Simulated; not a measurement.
## Is this Co2Si3Ni stable against decomposition?

The calculation used DFT PBE, scalar-relativistic, plane waves, PAW. All cells share a 420 eV cutoff and Γ-centred k meshes spaced at most about 0.3 Å⁻¹ (about 0.25 or finer for metals, 2π included). Spin is collinear in cells that carry moments; the others ran without spin or lost their moments.

The zero of energy is the elements' standard structures at the same level; no fitted shifts are applied.

Temperature and zero-point effects are left out. Another magnetic order may lie lower.

The competitors are the elements and 15 reference phases of this chemical system (from databases or known types, among them Co2Si, Co3Si, CoSi, CoSi2, CoSi3, CoSi4Ni, CoSiNi, Si2Ni), relaxed at the same level; some compounds that the Crystallography Open Database lists (Si12Ni31) aren't among them, so the margin is a lower bound.

The candidate was reached from: Ni/Co ordered on a cell of SiNi.

Space group Pmmn:1 (No. 59). a = 2.854 Å, b = 3.353 Å, c = 14.293 Å, α = 90.00°, β = 90.00°, γ = 90.00°
```csv
atom,site,symmetry,x,y,z
Si,2a,mm2,0.5000,0.5000,0.9480
Si,2a,mm2,0.5000,0.5000,0.2803
Si,2a,mm2,0.5000,0.5000,0.6126
Ni,2a,mm2,0.5000,0.5000,0.7796
Co,2a,mm2,0.5000,0.5000,0.1129
Co,2a,mm2,0.5000,0.5000,0.4439
```

Question: Into what would it decompose?

Answer: Its formation energy is -0.444 eV/atom. The lowest competing mixture at this composition is this:

```tsv
phase	space group	source	share of atoms	ΔE_f (eV/atom)
CoSi	P2_13 (No. 198)	Materials Project	0.6667	-0.606
SiNi	Pnma (No. 62)	COD	0.3333	-0.505
```

The mixture lies at -0.572 eV/atom, and the candidate lies at least 128 meV/atom above it. The candidate matches no cell in the subsets of the Crystallography Open Database and the Materials Project at hand. Whether it is a true minimum wasn't tested by phonons. It carries parallel moments up to 0.4 μB.
